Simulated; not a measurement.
### Question
C in space group R-3m (No. 166; C on 6c, C on 6c) is relaxed with DFT-PBE+D3(BJ) with PAW potentials. What lattice parameters of the conventional cell result?

### Answer
a = 2.465 Å, c = 20.879 Å.

### Question
Give the free coordinates with the occupied sites.

### Answer
In one choice of origin and axes:

| atom | site | symmetry | x | y | z |
|---|---|---|---|---|---|
| C | 6c | 3m | 0.0000 | 0.0000 | 0.0810 |
| C | 6c | 3m | 0.0000 | 0.0000 | 0.2524 |

### Question
Is it a metal or does it have a gap at this level?

### Answer
No gap at this level.

The workflow started from a Materials Project entry (that database holds measured and hypothetical structures alike); the Crystallography Open Database files this formula in space group No. 166, but the cells were not matched. It is not the phase usual at ambient conditions (space group No. 194, 227). The cell was relaxed with PBE+D3(BJ) under the symmetry of its start; whether a distortion lowers the energy is not shown.

Potentials: the later of the program's two PAW sets.
